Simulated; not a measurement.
Ga (Cmcm), relaxed and computed with several functionals (plane waves, PAW).

| functional | a (Å) | c (Å) | V (Å³/atom) |
|---|---|---|---|
| LDA | 7.539 | 4.503 | 19.14 |
| r²SCAN | … | … | … |
| PBEsol | 7.654 | 4.544 | 19.86 |

### Question
Complete the blanks.

### Answer

- r²SCAN, a (Å): 7.621
- r²SCAN, c (Å): 4.555
- r²SCAN, V (Å³/atom): 20.03

Not the usual ambient phase: Ga, Cmcm (Ga on 8g). All cells were relaxed under the symmetry of their starts (and spin orders); stability against distortions was not tested throughout. Spin–orbit coupling is left out wherever it is not named.

Potentials: the later of the program's two PAW sets.

The program is a plane-wave DFT code.
